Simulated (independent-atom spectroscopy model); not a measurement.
X-ray reflectivity of Ta / GaP / ZnSe / SrTiO₃

Calculated: specular X-ray reflectivity by Parratt recursion with Névot-Croce roughness and Henke factors; no beam divergence or background; θ is the grazing angle of incidence, not 2θ. Photon energy 10000 eV; layers from the top.

```
 layer  density (g/cm³)  thickness (nm)  roughness of its top (nm)
    Ta            14.72            1.77                       0.59
   GaP             3.75             2.2                       0.22
  ZnSe                5            3.28                       0.19
SrTiO₃             5.12       substrate                       0.42
```

```csv
θ (°),log₁₀ R
0.1,-0.05
0.15,-0.08
0.2,-0.13
0.25,-0.36
0.3,-1.16
0.35,-1.30
0.4,-1.40
0.45,-1.51
0.5,-1.63
0.55,-1.74
0.6,-1.86
0.65,-1.96
0.7,-2.05
0.75,-2.14
0.8,-2.21
0.85,-2.30
0.9,-2.39
0.95,-2.49
1,-2.60
1.05,-2.73
1.1,-2.87
1.15,-3.01
1.2,-3.16
1.25,-3.30
1.3,-3.44
1.35,-3.57
1.4,-3.70
1.45,-3.83
1.5,-3.96
1.55,-4.10
1.6,-4.24
1.65,-4.39
1.7,-4.53
1.75,-4.66
1.8,-4.76
1.85,-4.84
1.9,-4.89
1.95,-4.92
2,-4.93
2.05,-4.93
2.1,-4.93
2.15,-4.93
2.2,-4.94
2.25,-4.95
2.3,-4.98
2.35,-5.01
2.4,-5.05
2.45,-5.09
2.5,-5.13
2.55,-5.18
```

The reflectivity stays below one half from 0.25° on. Away from its ends the grid shows no minima deeper than 0.02 in log₁₀ R, and log₁₀ R is -5.2 at 2.55°.
